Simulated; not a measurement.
AlNi:
Space group Fd-3m, origin choice 1 (No. 227); a = 5.7805 Å, b = 5.7805 Å, c = 5.7805 Å, α = 90.00°, β = 90.00°, γ = 90.00°

| atom | site | symmetry | x | y | z |
|---|---|---|---|---|---|
| Ni | 8b | -43m | 0.5000 | 0.5000 | 0.5000 |
| Al | 8a | -43m | 0.0000 | 0.0000 | 0.0000 |
(The calculation used a cell of 4 atoms; values per cell refer to that cell.)

Relaxed with PBEsol.

### Question
Decompose the optical modes at the zone centre into irreducible representations, and say which are infrared and Raman allowed.

### Answer
Point group m-3m: Γ_opt = T1u + 2T2g. Infrared: T1u. Raman: T2g.

### Question
Assign frequencies (DFPT, the unnamed program at the PBEsol level (PAW)).

### Answer
T2g 189, T1u 195, T2g 395 cm⁻¹.

The start of the workflow was typed in or built on a structure type; neither database checked (COD, Materials Project) lists it. It is not the phase usual at ambient conditions (space group No. 221). Symmetry was held in the PBEsol relaxation. At this level the phase is mechanically unstable. The workflow began spin-polarised and lost its moments. As this level gives no gap, phonon frequencies hold no LO–TO term and depend on the k-mesh and smearing (Fermi–Dirac, 0.1 eV here).

Potentials: the earlier of the program's two PAW sets. The files were generated under PBE; for other functionals the program regenerates the frozen cores, and for LDA and PBEsol the local potential too.
